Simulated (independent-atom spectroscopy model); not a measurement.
**Data sheet for ZrIn₃ from an independent-atom model**

Density 8.066 g/cm³ (from a DFT-relaxed cell); formula mass 436 g/mol; mass fractions Zr 20.9 %, In 79.1 %.

**Photoelectron survey.** Peak areas are calculated for a homogeneous solid (computed cross sections, dipole angular factors, TPP-2M paths, tabulated binding energies of the elements, no chemical shifts). The TPP-2M gap parameter is set to 0, which shortens the paths if the solid is an insulator. Listed are full shells bound by more than 14 eV, with kinetic energy above 150 eV and area above 1 % of the strongest (a doublet is listed only if both partners pass the cuts on binding and kinetic energy, and then whole if its stronger partner passes 1 %); Auger lines and the 2s levels of N, O and F are left out, and shallow levels are bands in real solids.

Conditions: photon energy 1486.7 eV, 54.7° between source and analyser.

| binding energy (eV) | assignment | relative intensity |
| --- | --- | --- |
| 16.9 | In 4d5/2 | 13.2 |
| 17.7 | In 4d3/2 | 9.2 |
| 27.1 | Zr 4p3/2 | 2.3 |
| 28.5 | Zr 4p1/2 | 1.2 |
| 50.6 | Zr 4s | 1.2 |
| 73.5 | In 4p | 23.5 |
| 122.9 | In 4s | 7.0 |
| 178.8 | Zr 3d5/2 | 12.4 |
| 181.1 | Zr 3d3/2 | 8.5 |
| 329.8 | Zr 3p3/2 | 14.2 |
| 343.5 | Zr 3p1/2 | 7.2 |
| 430.3 | Zr 3s | 5.5 |
| 443.9 | In 3d5/2 | 100.0 |
| 451.4 | In 3d3/2 | 68.7 |
| 665.3 | In 3p3/2 | 57.8 |
| 703.2 | In 3p1/2 | 27.5 |
| 827.2 | In 3s | 17.7 |

**Electron-excited X-ray lines.** Calculated thin-foil intensities (RBEB ionisation, xraylib yields and rates) for an ideal detector. Only a fixed set of main lines is modelled (Kα, Kβ; from Sc Lℓ, Lη, Lα, Lβ1-4,6,15, Lγ1-3; from Gd Mα and Mβ, which are rough), and Siegbahn partners within 80 eV are merged at their weighted mean. Lines under 0.5 % are left out.

Conditions: 200 keV beam, spectrum up to 10 keV.

Peaks as energy (keV) (assignment, relative intensity): 1.792 (Zr Lℓ, 1.3), 2.042 (Zr Lα1,2, 34.6), 2.124 (Zr Lβ1, 14.3), 2.196 (Zr Lβ3,4, 2.3), 2.905 (In Lℓ, 3.7), 3.112 (In Lη, 1.1), 3.286 (In Lα1,2, 100.0), 3.487 (In Lβ1, 39.2), 3.559 (In Lβ3,4, 10.1), 3.608 (In Lβ6, 0.74), 3.714 (In Lβ2,15, 11.0), 3.922 (In Lγ1, 4.4), 4.160 (In Lγ2,3, 1.9).

**X-ray optical constants.** With n = 1 − δ + iβ, δ and β are computed by summing Henke factors over the formula unit; they are rough near edges. The attenuation length counts photoabsorption alone, and no critical angle is given where β exceeds 0.3 δ.

```tsv
hν (eV)	δ	β	attenuation length (μm)	critical angle (°)
324	4.350e-03	2.675e-03	0.114	–
521	1.618e-03	2.620e-03	0.0723	–
524.9	1.664e-03	2.603e-03	0.0722	–
929.7	1.286e-03	7.167e-04	0.148	–
1260	7.783e-04	2.655e-04	0.295	–
1740	4.143e-04	9.068e-05	0.625	1.65
4510.8	6.512e-05	1.661e-05	1.32	0.654
6930.3	2.989e-05	3.532e-06	4.03	0.443
```

The total electron density is 2.08 per Å³.

**X-ray fluorescence.** Simulated primary fluorescence of a thick homogeneous sample (Sherman equation, xraylib cascade cross sections); no secondary enhancement or detector response. Only a fixed set of main lines is modelled (Kα, Kβ; from Sc Lℓ, Lη, Lα, Lβ1-4,6,15, Lγ1-3; from Gd Mα and Mβ, which are rough), and Siegbahn partners within 80 eV are merged at their weighted mean. Lines under 1 keV or 0.3 % are left out.

Conditions: 40 keV photons, incidence 90°, take-off 30° from the surface.

```csv
energy (keV),assignment,relative intensity,depth (μm)
3.286,"In Lα1,2",0.35,0.93
15.691,Zr Kα2,4.7,14
15.775,Zr Kα1,9.1,14
17.662,"Zr Kβ1,3",2.9,18
17.969,Zr Kβ2,0.43,19
24.002,In Kα2,52.5,22
24.210,In Kα1,100.0,23
27.263,"In Kβ1,3",34.3,28
27.863,In Kβ2,6.5,29
```

The depth is the 1/e sampling depth of each line in this geometry.
